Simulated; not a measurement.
Relaxed-ion elastic tensor of MoRu (rock salt, Fm-3m) in GPa (Voigt order), PBEsol in a plane-wave PAW code; density 10.20 g/cm³, 16.03 Å³ per atom.

|  | 1 | 2 | 3 | 4 | 5 | 6 |
|---|---|---|---|---|---|---|
| 1 | 286 | 211 | 211 | 0.0 | 0.0 | 0.0 |
| 2 | 211 | 286 | 211 | 0.0 | 0.0 | 0.0 |
| 3 | 211 | 211 | 286 | 0.0 | 0.0 | 0.0 |
| 4 | 0.0 | 0.0 | 0.0 | -27.4 | 0.0 | 0.0 |
| 5 | 0.0 | 0.0 | 0.0 | 0.0 | -27.4 | 0.0 |
| 6 | 0.0 | 0.0 | 0.0 | 0.0 | 0.0 | -27.4 |

Problem. Is the crystal mechanically stable?

Solution. No: the smallest eigenvalue of C is -27.4 GPa.

The start of the workflow was typed in or built on a structure type; neither database checked (COD, Materials Project) lists it. Whether it is the stable phase at ambient conditions was not checked. The cell was relaxed with PBEsol under the symmetry of its start. At this level the phase is mechanically unstable. No spin polarisation was allowed. Its formation energy is positive at this level, so the cell may be metastable or incomplete. As this level gives no gap, shear constants depend on the k-mesh and smearing (Fermi–Dirac, 0.1 eV here).

Potentials: the earlier of the program's two PAW sets. The files were generated under PBE; for other functionals the program regenerates the frozen cores, and for LDA and PBEsol the local potential too.
